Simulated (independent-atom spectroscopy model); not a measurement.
Calculated thin-foil intensities (RBEB ionisation, xraylib yields and rates) for an ideal detector. Only a fixed set of main lines is modelled (Kα, Kβ; from Sc Lℓ, Lη, Lα, Lβ1-4,6,15, Lγ1-3; from Gd Mα and Mβ, which are rough), and Siegbahn partners within 80 eV are merged at their weighted mean. Lines under 0.5 % are left out. Conditions: 60 keV beam, spectrum up to 40 keV.

Q: Every element of the compound shows at least one peak. Which elements are present, and in what ratio?

| energy (keV) | relative intensity |
| --- | --- |
| 0.525 | 100.0 |
| 1.239 | 18.8 |
| 1.272 | 7.3 |
| 1.582 | 2.5 |
| 1.649 | 0.92 |
| 1.806 | 62.5 |
| 1.872 | 26.8 |
| 1.943 | 3.7 |
| 1.979 | 46.8 |
| 2.052 | 18.1 |
| 5.546 | 0.96 |
| 6.269 | 23.0 |
| 6.940 | 1.9 |
| 6.977 | 10.0 |
| 7.097 | 2.7 |
| 7.367 | 3.9 |
| 8.041 | 1.0 |
| 8.105 | 1.7 |
| 8.413 | 1.1 |
| 9.167 | 21.3 |
| 10.510 | 1.3 |
| 10.708 | 7.6 |
| 10.868 | 1.5 |
| 10.919 | 3.9 |
| 12.513 | 1.5 |
| 14.142 | 22.8 |
| 15.832 | 3.6 |

In this model the signal per atom, relative to the largest, is 0.356 for the peak at 0.525, 0.492 for the peak at 6.269, 0.668 for the peak at 1.806, 1.00 for the peak at 1.979.

A: Sr₂TbIrO₆. Assignments: 0.525 O Kα1,2, 1.239 Tb Mα1,2, 1.272 Tb Mβ, 1.582 Sr Lℓ, 1.649 Sr Lη, 1.806 Sr Lα1,2, 1.872 Sr Lβ1, 1.943 Sr Lβ3,4, 1.979 Ir Mα1,2, 2.052 Ir Mβ, 5.546 Tb Lℓ, 6.269 Tb Lα1,2, 6.940 Tb Lβ4, 6.977 Tb Lβ1, 7.097 Tb Lβ3, 7.367 Tb Lβ2,15, 8.041 Ir Lℓ, 8.105 Tb Lγ1, 8.413 Tb Lγ2,3, 9.167 Ir Lα1,2, 10.510 Ir Lβ4, 10.708 Ir Lβ1, 10.868 Ir Lβ3, 10.919 Ir Lβ2,15, 12.513 Ir Lγ1, 14.142 Sr Kα1,2, 15.832 Sr Kβ1,3. Intensity over signal per atom gives O 100.0/0.356 ≈ 280, Tb 23.0/0.492 ≈ 47, Sr 62.5/0.668 ≈ 94, Ir 46.8/1.00 ≈ 47, in the ratio 6 : 1 : 2 : 1.
